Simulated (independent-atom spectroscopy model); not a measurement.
HfSiRh: ion backscattering

Material: HfSiRh, density 10.995 g/cm³ (from a DFT-relaxed cell). Calculated for a thin film: kinematic factor at the mean atomic weight, Rutherford cross section in the laboratory frame with L'Ecuyer screening, area = atoms × cross section. Energy loss, isotope splitting and nuclear resonances are left out, resolution is ideal, and atoms about as light as the ion give no peak.

Conditions: 1 MeV ⁴He ions, scattering angle 120°.

```
energy (keV)  assignment  relative intensity  kinematic factor  cross section (b/sr)
         650          Si                 3.8            0.6500                  1.76
         890          Rh                39.6            0.8898                  18.3
         935          Hf               100.0            0.9349                  46.3
```
